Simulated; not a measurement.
# Property card for MgTe

MgTe:
Space group P6₃/mmc (No. 194); a = b = 4.232 Å, c = 6.882 Å, α = β = 90.00°, γ = 120.00°

```tsv
atom	site	symmetry	x	y	z
Mg	2a	-3m.	0.0000	0.0000	0.0000
Te	2c	-6m2	0.3333	0.6667	0.2500
```

Space group P6_3/mmc (No. 194), NiAs type; conventional cell a = b = 4.232 Å, c = 6.882 Å, α = β = 90.00°, γ = 120.00°.

Method: PBE in a plane-wave PAW code. Structure relaxed to zero pressure with the same functional. Other levels are named where they apply.

Cell and energy:

```yaml
volume_per_atom: 26.69 Å³
density: 4.73 g/cm³
Formation energy from the elements (no fitted shifts): -0.83 eV/atom
```

Electronic structure:

```yaml
band_gap: 0.84 eV (indirect)
valence_band_maximum: at Γ
conduction_band_minimum: at K (2 equivalent valleys)
smallest_direct_gap_on_the_standard_path: 1.79 eV
electron_effective_mass: 0.23, 0.32, 0.32 mₑ (principal values)
hole_effective_mass: 0.10, 2.2, 2.2 mₑ (principal values)
```

Mechanics:

```yaml
Bulk modulus (Birch–Murnaghan fit): 46.2 GPa
Pressure derivative B′: 4.2
```

The cell is a constructed one: a structure type filled with these elements; the Crystallography Open Database copy checked does not list it. COD files the formula under space group No. 186. Whether it is the stable phase at ambient conditions was not checked. Symmetry was held in the PBE relaxation; whether a distortion lowers the energy is not shown. The references are the lowest solids computed at this level, not always the standard phases. Spin–orbit coupling is left out wherever it is not named.

Potentials: the later of the program's two PAW sets.
